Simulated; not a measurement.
ZnO (wurtzite, P6_3mc) under volume change, LDA in a plane-wave PAW code, shape and atoms relaxed at each volume.

| V (Å³/atom) | E − E(relaxed) (meV/atom) | P (GPa) | gap on the k-mesh (eV) |
|---|---|---|---|
| 10.313 | [?] | [?] | [?] |
| 10.653 | 23.0 | 11.45 | 0.89 |
| 10.993 | 5.4 | 5.25 | 0.84 |
| 11.333 | 0.0 | 0.00 | 0.79 |
| 11.673 | [?] | [?] | [?] |
| 12.013 | 18.5 | -8.25 | 0.70 |
| 12.353 | 39.5 | -11.47 | 0.66 |

**Question.** What belongs in the gaps?

**Answer.** 
- 10.313, E − E(relaxed) (meV/atom): 54.8
- 10.313, P (GPa): 18.76
- 10.313, gap on the k-mesh (eV): 0.94
- 11.673, E − E(relaxed) (meV/atom): 4.9
- 11.673, P (GPa): -4.46
- 11.673, gap on the k-mesh (eV): 0.75

**Question.** What does a third-order Birch–Murnaghan fit give for V₀, B₀ and B′?

**Answer.** V₀ = 11.33 Å³/atom, B₀ = 161 GPa, B′ = 4.5.

**Question.** How does the gap respond to pressure near equilibrium?

**Answer.** dE_g/d ln V ≈ -1.5 eV, so dE_g/dP = −(dE_g/d ln V)/B₀ ≈ 9.5 meV/GPa (for the gap sampled on this mesh).

The LDA relaxation kept the symmetry of its start; phonons on a q-mesh show no instability.

Potentials: the earlier of the program's two PAW sets. The files were generated under PBE; for other functionals the program regenerates the frozen cores, and for LDA and PBEsol the local potential too.
